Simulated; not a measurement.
AcSb (rocksalt structure)

The computed numbers are results of PBE, scalar-relativistic (no spin polarisation) in a plane-wave PAW code at 600 eV, Γ-centred 10×10×10 mesh, 0.05 eV Gaussian smearing; PAW files: the program's generated set soft_2.

```
CELL_PARAMETERS angstrom
0.00000 3.39638 3.39638
3.39638 0.00000 3.39638
3.39638 3.39638 0.00000
ATOMIC_POSITIONS crystal
Ac 0.50000 0.50000 0.50000
Sb 0.00000 0.00000 0.00000
```

The structure was built from a prototype; whether the compound forms in it isn't claimed.

The cell has space group Fm-3m (read at 0.01 Å). In it the stress is -0.03, -0.03, -0.03, 0.00, 0.00, 0.00 GPa and the largest force component 0.000 eV/Å. Each change below starts from this cell, without further relaxation. Stress is in GPa, positive in compression, in the order xx, yy, zz, yz, xz, xy; energies are counted from the cell above and are free energies with the smearing's entropy, which match forces and stress in a metal.

Problem. One atom was moved along a Cartesian axis, and these forces appeared. Which atom, and about how far?
```
atom  Fx (eV/Å)     Fy      Fz
 Ac1      0.000  0.000  -0.347
 Sb2      0.000  0.000   0.347
```

Solution. Atom 1 (Ac) is moved by 0.12 Å along z; the energy changes by 19.9 meV per cell. Moving the other atom the opposite way is the same thing.

Problem. What happens when atom 2 (Sb) is moved by 0.12 Å along y?

Solution. The energy changes by 19.9 meV per cell, and the force on it along the shift is -0.347 eV/Å (−F/u = 2.89 eV/Å²). Stress: -0.13, 0.61, -0.13, 0.00, 0.00, 0.00.
| atom | Fx (eV/Å) | Fy | Fz |
| --- | --- | --- | --- |
| Ac1 | 0.000 | 0.347 | 0.000 |
| Sb2 | 0.000 | -0.347 | 0.000 |
In a harmonic crystal the energy would rise by −½F·u = ½ × 2.89 × 0.12² eV = 20.8 meV, close to the run's value; the rest is anharmonic or numerical.

Problem. A single strain component, atoms carried along, gave the stress -0.04, -0.04, -0.04, 0.00, 0.00, 0.37. Which component, and about how large?

Solution. An engineering strain of -2 % in xy; the energy changes by 1.8 meV per cell.

Problem. What stress follows from an engineering strain of 3 % in xx, atoms carried along?

Solution. -2.95, -0.43, -0.43, 0.00, 0.00, 0.00 GPa; the energy changes by 23.3 meV per cell.
The change of the stress over the strain gives a clamped-atom stiffness of about 97 GPa for this component, a secant value that lies under the elastic constant in tension and over it in compression, by several per cent for each per cent of strain.
In a harmonic crystal the energy would rise by V(½Cε² − σ₀ε), with σ₀ the stress of the unstrained cell, = 21.9 meV, close to the run's value; the rest has the sign of the anharmonic part, which a secant stiffness overstates.

Problem. All atoms and the cell are disturbed at random:
```xyz
2
Lattice="-0.0217 3.4564 3.3999 3.3912 -0.0150 3.3932 3.3523 3.4107 0.0239" Properties=species:S:1:pos:R:3 pbc="T T T"
Ac    3.3606    3.4888    3.4427
Sb    0.0003   -0.0627   -0.0342
```
Give the energy change, the stress and the forces.

Solution. 30.7 meV per cell; stress 0.18, -0.76, 0.37, -0.26, -0.09, 0.32 GPa.
| atom | Fx (eV/Å) | Fy | Fz |
| --- | --- | --- | --- |
| Ac1 | 0.008 | -0.281 | -0.205 |
| Sb2 | -0.009 | 0.281 | 0.206 |

Problem. All atoms and the cell are disturbed at random:
```
CELL_PARAMETERS angstrom
0.09283 3.35883 3.38670
3.43050 0.06125 3.41828
3.44468 3.40459 0.04707
ATOMIC_POSITIONS crystal
Ac 0.52830 0.48542 0.49797
Sb 0.97170 0.01458 0.00203
```
Give the energy change, the stress and the forces.

Solution. 91.6 meV per cell; stress 0.63, 3.12, 0.87, -0.38, -0.27, -0.23 GPa. The gap on the mesh goes from zero (metallic) to 0.16 eV.
```tsv
atom	Fx (eV/Å)	Fy	Fz
Ac1	0.259	-0.645	-0.252
Sb2	-0.259	0.645	0.252
```

No spin–orbit coupling, a notable omission for heavy elements.

Timing: 7 timed runs behind this (PBE single point; inputs of 2 atoms) took 21 s to 2.3 min of wall time each (median 37 s), on 2 threads (processor not recorded). Launch command: `dft run input.yaml --threads 2 --pin off --max-ram 2662MiB --backend cpu --events-out ev --progress --plain --runs-dir out`. The program was a development build.
